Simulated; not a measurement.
Relaxed-ion elastic tensor of MnS (nearly rock salt, R-3m) in GPa (Voigt order), the unnamed program at the PBEsol level (PAW); density 4.54 g/cm³, 15.92 Å³ per atom.

```
  146   47.3   59.1   10.7    0.0    0.0
 47.3    146   59.1  -10.7    0.0    0.0
 59.1   59.1    131    0.0    0.0    0.0
 10.7  -10.7    0.0   47.1    0.0    0.0
  0.0    0.0    0.0    0.0   47.1   10.7
  0.0    0.0    0.0    0.0   10.7   49.6
```

Is the crystal mechanically stable?

Yes: the smallest eigenvalue of C is 37.6 GPa.

Work out the Voigt, Reuss and Hill averages.

K_V = 83.8, K_R = 83.8, K_H = 83.8; G_V = 46.0, G_R = 43.7, G_H = 44.8 GPa.

Give Young's modulus, Poisson's ratio, Pugh's ratio and the universal anisotropy index.

E = 9KG/(3K + G) = 114 GPa; ν = 0.27; K/G = 1.87 (ductile by the Pugh limit of 1.75); A_U = 5G_V/G_R + K_V/K_R − 6 = 0.26.

Estimate the sound speeds and the Debye temperature.

v_l = √((K + 4G/3)/ρ) = 5630 m/s, v_t = √(G/ρ) = 3140 m/s, mean 3500 m/s; Θ = (h/k)(3n/4πV)^(1/3) v_m = 414 K.

The cell lies within 0.08 Å of space group Fm-3m (rock salt), so the lower symmetry may be a remainder of the relaxation or due to the spin order. The cell was relaxed with PBEsol under the symmetry of its start, as lowered by the spin order; of distortions, only those at the zone centre were tested. Spin order of the final state: antiferromagnetic, chosen from 3 collinear starts compared on coarse meshes (ties went to the first, and starts can fall back to one state), not a proven ground state. No Hubbard U is applied.

Potentials: the later of the program's two PAW sets.
